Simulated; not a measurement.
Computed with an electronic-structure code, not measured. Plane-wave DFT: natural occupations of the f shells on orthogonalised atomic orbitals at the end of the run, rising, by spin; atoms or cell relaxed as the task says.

```
cell
1.0
     4.2988    7.4458    0.0000
    -4.2988    7.4458    0.0000
     0.0000    4.9638    7.0479
Eu S Se Sr
4 4 4 4
Direct
  0.9968 0.9968 0.0096
  0.9968 0.4968 0.0096
  0.4968 0.9968 0.0096
  0.4968 0.4968 0.0096
  0.2523 0.2523 0.2430
  0.2523 0.7523 0.2430
  0.7523 0.2523 0.2430
  0.7523 0.7523 0.2430
  0.7479 0.7479 0.7564
  0.7479 0.2479 0.7564
  0.2479 0.7479 0.7564
  0.2479 0.2479 0.7564
  0.5030 0.5030 0.4910
  0.5030 0.0030 0.4910
  0.0030 0.5030 0.4910
  0.0030 0.0030 0.4910
```

Starting moments (μB): Eu number 1 7.44, Eu number 2 7.44, Eu number 3 7.44, Eu number 4 7.44; others 0.

- cell charge: 0 e
- spin: collinear
- scf start: atoms
- lower state search: off
- functional: PBE
- wave cutoff: 420 eV
- k mesh: 3, 3, 4
- k shift: 0, 0, 0 mesh steps
- gaussian smearing: 0.05 eV
- task: single point

Results:

| shell atom | shell element | shell spin | shell occupation 1 (e) | shell occupation 2 (e) | shell occupation 3 (e) | shell occupation 4 (e) | shell occupation 5 (e) | shell occupation 6 (e) | shell occupation 7 (e) |
| --- | --- | --- | --- | --- | --- | --- | --- | --- | --- |
| 1 | Eu | up | 0.97 | 0.97 | 0.98 | 0.98 | 0.99 | 0.99 | 0.99 |
| 1 | Eu | down | 0 | 0 | 0 | 0 | 0.01 | 0.01 | 0.01 |
| 2 | Eu | up | 0.97 | 0.97 | 0.98 | 0.98 | 0.99 | 0.99 | 0.99 |
| 2 | Eu | down | 0 | 0 | 0 | 0 | 0.01 | 0.01 | 0.01 |
| 3 | Eu | up | 0.97 | 0.97 | 0.98 | 0.98 | 0.99 | 0.99 | 0.99 |
| 3 | Eu | down | 0 | 0 | 0 | 0 | 0.01 | 0.01 | 0.01 |
| 4 | Eu | up | 0.97 | 0.97 | 0.98 | 0.98 | 0.99 | 0.99 | 0.99 |
| 4 | Eu | down | 0 | 0 | 0 | 0 | 0.01 | 0.01 | 0.01 |

Caveats: 4f shell without a U, which puts 4f levels too near the Fermi level; k mesh lowers the symmetry; occupations loosely converged; open f or d shells may hold a state above the lowest.

Time and hardware: the PBE single point behind this (16 atoms in its input) needed 59 s of wall time on 8 threads of Arm Neoverse V2, with a peak memory of 3.2 GiB. Command: `dft run input.yaml --threads 8 --pin off --max-ram 14336MiB --backend cpu --events-out ev --progress --plain --runs-dir out`. The host was shared, and the program was a development build.
